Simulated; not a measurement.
Polymorphs of BeS, each relaxed with DFT-PBE with PAW potentials (zinc blende, the phase known at ambient conditions, is not among them):

A: wurtzite (P6_3mc), a = b = 3.4392 Å, c = 5.6666 Å, α = β = 90.00°, γ = 120.00°

B: CsCl type (Pm-3m), a = 2.9256 Å, b = 2.9256 Å, c = 2.9256 Å, α = 90.00°, β = 90.00°, γ = 90.00°

C: NiAs type (P6_3/mmc), a = b = 3.3005 Å, c = 5.2468 Å, α = β = 90.00°, γ = 120.00°

D: rock salt (Fm-3m), a = b = c = 4.6292 Å, α = β = γ = 90.00°

E: P6_422, a = b = 3.452 Å, c = 7.811 Å, α = β = 90.00°, γ = 120.00°

Put the candidates in order of energy per atom at 0 K, lowest first, for PBE.

A (+0 meV/atom), E (+317 meV/atom), C (+513 meV/atom), D (+556 meV/atom), B (+1512 meV/atom)

Give each one's gap.

A 3.71 eV; B no gap; C 1.44 eV; D 0.97 eV; E 2.66 eV.

Constructed cells (a structure type filled with these elements, in neither database checked): B. Typed or built starts, not in the databases checked: A; C; D; E. All cells were relaxed under the symmetry of their starts (and spin orders); stability against distortions was not tested throughout.

Energies hold the estimated change up to a 700 eV cutoff; steps of a few meV lie near the error of the meshes.

Potentials: the earlier of the program's two PAW sets.
